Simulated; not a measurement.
Data:

PbS (NiAs type, P6_3/mmc), a = b = 4.124 Å, c = 7.333 Å, α = β = 90.00°, γ = 120.00°.

This is the r²SCAN-relaxed structure.

All from r²SCAN in a plane-wave PAW code, unless another level is named. Estimate the electron effective mass.

0.14, 0.16, 0.79 mₑ (principal values).

Predict the formation energy from the elements (no fitted shifts).

-0.60 eV/atom.

And the gap with spin–orbit coupling?

at most 0.055 eV (the gap on a 6 × 6 × 3 mesh, which can miss the band edges), against 0.25 eV without the coupling.

Give the valence-band maximum.

at Γ.

Give the conduction-band minimum.

at M (3 equivalent valleys), but nearly tied with Γ: the gap is 0.247 eV to M and 0.249 eV at Γ, both without spin–orbit coupling.

Give the weight of the conduction-edge state by species (Voronoi cells).

Pb 65 %, S 35 %.

The start of the workflow was typed in or built on a structure type; neither database checked (COD, Materials Project) lists it. It is not the phase usual at ambient conditions (space group No. 225). The cell was relaxed with r²SCAN under the symmetry of its start; its stability against distortions is not shown here. The references are the lowest solids computed at this level, not always the standard phases. Spin–orbit coupling is left out wherever it is not named.

Potentials: the earlier of the program's two PAW sets. The files were generated under PBE; for other functionals the program regenerates the frozen cores, and for LDA and PBEsol the local potential too.
